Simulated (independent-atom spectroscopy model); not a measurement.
**Ion backscattering of DyTlPd**

Material: DyTlPd, density 12.247 g/cm³ (from a cell in the Crystallography Open Database). Simulated ion backscattering from a thin film (Rutherford cross sections with L'Ecuyer screening, mean atomic weights, no energy loss or resonances); ideal resolution, and atoms about as light as the ion give no peak.

Conditions: 2 MeV ⁴He ions, scattering angle 165°.

| energy (keV) | assignment | relative intensity | kinematic factor | cross section (b/sr) |
| --- | --- | --- | --- | --- |
| 1725 | Pd | 32.5 | 0.8625 | 2.81 |
| 1815 | Dy | 66.6 | 0.9077 | 5.76 |
| 1852 | Tl | 100.0 | 0.9259 | 8.64 |
